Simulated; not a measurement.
Calculated with an electronic-structure code: Co$_{2}$CuB$_{2}$, settings compared

Launch command:

```bash
dft run input.yaml --threads 1 --pin off --max-ram 2560MiB --backend cpu --events-out ev --progress --plain --runs-dir out
```

Input:

```yaml
crystal:
  lattice:
    - [0.0, 0.0, 3.019561]
    - [3.356651, -2.160221, 1.509781]
    - [3.356651, 2.160221, -1.509781]
  atoms:
    - { symbol: Cu, position: [0.0, 0.0, 0.0] }
    - { symbol: Co, position: [0.5, 0.7, 0.7] }
    - { symbol: Co, position: [0.5, 0.3, 0.3] }
    - { symbol: B, position: [0.8, 0.7, 0.3] }
    - { symbol: B, position: [0.2, 0.3, 0.7] }
  symmetry: { tolerance: 0.0003 }
kpoints:
  mp_grid: { grid: [7, 7, 7], shift: [0, 0, 0] }
magnetization:
  spin_polarized: false
scf:
  occupations: { method: fermi_dirac }
hamiltonian:
  pseudopotentials: { kind: paw }
  xc: pbe
basis:
  ecutwfc: 420
output:
  forces: true
  stress: true
  eigenvalues: true
relax:
  max_steps: 40
  cell: {}
```

Origin of the cell: a known structure type with other elements, at an estimated volume, so it need not be a known compound.

The smearing width isn't typed, so it takes its default of 0.1 eV.

Output of this run (shortened):

```
SCF iter   1: F=—  HF=-17189.444770 eV  Δρ=1.28e-2  dr2=5.29e-2
SCF iter   2: F=—  HF=-17189.440658 eV  Δρ=4.50e-3  dr2=7.58e-3
SCF iter   3: F=—  HF=-17189.439769 eV  Δρ=1.93e-3  dr2=1.77e-3
SCF iter   4: F=—  HF=-17189.439563 eV  Δρ=5.21e-4  dr2=1.02e-4
SCF iter   5: F=—  HF=-17189.439573 eV  Δρ=2.00e-4  dr2=1.21e-5
SCF iter   6: F=—  HF=-17189.439566 eV  Δρ=5.24e-5  dr2=6.92e-7
SCF iter   7: F=—  HF=-17189.439566 eV  Δρ=3.59e-5  dr2=4.10e-7
SCF iter   8: F=-17189.439566 eV  HF=-17189.439566 eV  Δρ=1.15e-5  dr2=4.35e-8
relax step   1: F+E_penalty+E_count = -17189.439566 eV  Δ(F+E_penalty+E_count) = +0.000e0 eV  max|allowed force component| = 9.431e-1 eV/Å  Δτ_max = 0.0000 Å  P = -2.356 GPa  Ω = 43.790 Å³  ( […]
relax step   2: F+E_penalty+E_count = -17189.679595 eV  Δ(F+E_penalty+E_count) = -2.400e-1 eV  max|allowed force component| = 6.014e-1 eV/Å  Δτ_max = 0.0164 Å  P = -0.920 GPa  Ω = 43.296 Å³ […]
relax step   3: F+E_penalty+E_count = -17189.759777 eV  Δ(F+E_penalty+E_count) = -8.018e-2 eV  max|allowed force component| = 1.791e-1 eV/Å  Δτ_max = 0.0141 Å  P = +1.896 GPa  Ω = 42.743 Å³ […]
relax step   4: F+E_penalty+E_count = -17189.761867 eV  Δ(F+E_penalty+E_count) = -2.090e-3 eV  max|allowed force component| = 1.567e-1 eV/Å  Δτ_max = 0.0105 Å  P = -1.097 GPa  Ω = 43.248 Å³ […]
relax step   5: F+E_penalty+E_count = -17189.763799 eV  Δ(F+E_penalty+E_count) = -1.932e-3 eV  max|allowed force component| = 1.371e-2 eV/Å  Δτ_max = 0.0056 Å  P = +0.023 GPa  Ω = 43.035 Å³ […]
relax step   6: F+E_penalty+E_count = -17189.763844 eV  Δ(F+E_penalty+E_count) = -4.504e-5 eV  max|allowed force component| = 1.861e-3 eV/Å  Δτ_max = 0.0004 Å  P = +0.002 GPa  Ω = 43.038 Å³ […]
relax step   7: F+E_penalty+E_count = -17189.763862 eV  Δ(F+E_penalty+E_count) = -1.826e-5 eV  max|allowed force component| = 4.462e-3 eV/Å  Δτ_max = 0.0003 Å  P = +0.006 GPa  Ω = 43.034 Å³ […]
relax step   8: F+E_penalty+E_count = -17189.764734 eV  Δ(F+E_penalty+E_count) = -8.721e-4 eV  max|allowed force component| = 4.608e-3 eV/Å  Δτ_max = 0.0000 Å  P = +0.079 GPa  Ω = 43.034 Å³  stress off target by 1.70e-1 GPa […]
relax step   9: F+E_penalty+E_count = -17189.764756 eV  Δ(F+E_penalty+E_count) = -2.170e-5 eV  max|allowed force component| = 1.614e-3 eV/Å  Δτ_max = 0.0009 Å  P = -0.010 GPa  Ω = 43.041 Å³ […]
relax step  10: F+E_penalty+E_count = -17189.764779 eV  Δ(F+E_penalty+E_count) = -2.344e-5 eV  max|allowed force component| = 1.607e-3 eV/Å  Δτ_max = 0.0000 Å  P = -0.010 GPa  Ω = 43.041 Å³  stress off target by 2.02e-2 GPa […]
SCF 10 converged in 6 iterations: F = -17189.764779 eV  dr2 = 9.51e-13
basis re-selected at this cell: Δ(F+E_penalty+E_count) = -2.344e-5 eV, ΔP = -0.001 GPa vs the last step (what re-selecting the basis moved, of the pressure what is left beyond the Pulay corre […]
SCF converged after 6 iterations
Free energy (F): -17189.764779 eV
Harris-Foulkes:  -17189.764779 eV  (|F-HF|=3.64e-12)
Internal energy: -17189.664773 eV  (E = F + TS)
E sigma→0 (E₀):  -17189.714776 eV
Entropy (-TS):   -0.100007 eV (-20.001 meV/atom)
Fermi energy:    17.763999 eV
--- Per-component energies (eV) ---
  E_band       = -810.488108
  E_kinetic    = 1305.814161
  E_local      = -10471.870348  (includes V_loc(G=0)·N_el)
  E_nonlocal   = 1317.733790
  E_hartree    = 4533.980584
  E_xc         = -474.478721
  E_vxc        = -606.020746  (∫ρ·V_xc dr)
  E_paw        = -4844.813776  (= ΣΔE_a)
  E_vpaw       = -1424.106466  (= ΣTr[D̂ρ^β])
  E_aug_tail   = 0.000416  (compensation charges beyond the density's cutoff)
  E_ewald      = -8556.030879
  E_smearing   = -0.100007  (= −TS)
  Σ components = -17189.764779   (vs F -17189.764779, Δ=0.00e0)
--- Forces (eV/Å), atoms counted from 1 ---
  atom   1  Cu     0.000000     0.000000     0.000000
  atom   2  Co    -0.000452     0.000000    -0.000000
  atom   3  Co     0.000452     0.000000     0.000000
  atom   4  B      0.000000     0.001607    -0.000000
  atom   5  B      0.000000    -0.001607     0.000000
  max |Σ_I F_I| component: 0.00e0 eV/Å
--- Stress (GPa, compression-positive) ---
       -0.012815      -0.000000      -0.000000
       -0.000000      -0.020191       0.000000
       -0.000000       0.000000       0.002446
  P = ⅓ Tr σ = -0.0102 GPa (-0.102 kbar)
--- Relaxed structure (8 steps of the walk, 8 accepted, 2 SCFs on fresh bases) ---
  F+E_penalty+E_count = -17189.764779 eV   max|allowed force component| = 1.607e-3 eV/Å   (the final SCF, on the basis selected at the relaxed cell)
  cell:  # Å, volume = 43.0411 Å³
    - [0.0, 3.612e-7, 3.121328]
    - [3.109110, -2.217573, 1.560664]
    - [3.109110, 2.217573, -1.560664]
  atoms:
    - { symbol: Cu, position: [-1.229e-19, 0.0, -2.263e-19] }
    - { symbol: Co, position: [0.5, 0.697626, 0.697626] }
    - { symbol: Co, position: [0.5, 0.302374, 0.302374] }
    - { symbol: B, position: [0.805888, 0.694112, 0.305888] }
    - { symbol: B, position: [0.194112, 0.305888, 0.694112] }
```

The same input was run again with these changes:

1. `basis.ecutwfc` 420 → "14.7 Ry"; `scf.occupations.method` fermi_dirac → cold; `scf.occupations.width` default → 0.01
2. `basis.ecutwfc` 420 → "800 eV"; `hamiltonian.dispersion` default → d3bjatm; `scf.mixing.preconditioner` default → kerker_dos
3. `scf.initial_density.chi_scale` default → 0.0; `kpoints.mp_grid.grid` [7, 7, 7] → [10, 10, 10]
4. `accuracy` default → low

| run | end | SCF iterations | volume (Å³/atom) | max force component (eV/Å) | gap on mesh (eV) | moment (μB) | ΔE(σ→0) (meV/atom) |
| --- | --- | --- | --- | --- | --- | --- | --- |
| base | converged | 66 | 8.61 | 0.002 | – | – | 0 |
| 1 | relaxation steps ran out | 222 | – | – | – | – | – |
| 2 | converged | 72 | 8.40 | 0.003 | – | – | – |
| 3 | converged | 74 | 8.61 | 0.002 | – | – | 0.04 |
| 4 | converged | 66 | 8.61 | 0.002 | – | – | 0.00 |

Energies are compared only where functional, datasets, charge and starting cell are the same.

Caveats of the base run: no spin polarisation, so a magnetic state may lie lower; the k mesh is coarse if the cell is a metal; the relaxation held the start's symmetry, so the end may be a saddle point.

Time of the base run: 120 s on 1 thread of Arm Neoverse N1, on a shared host, peak memory 0.4 GiB, from the program's own first density.
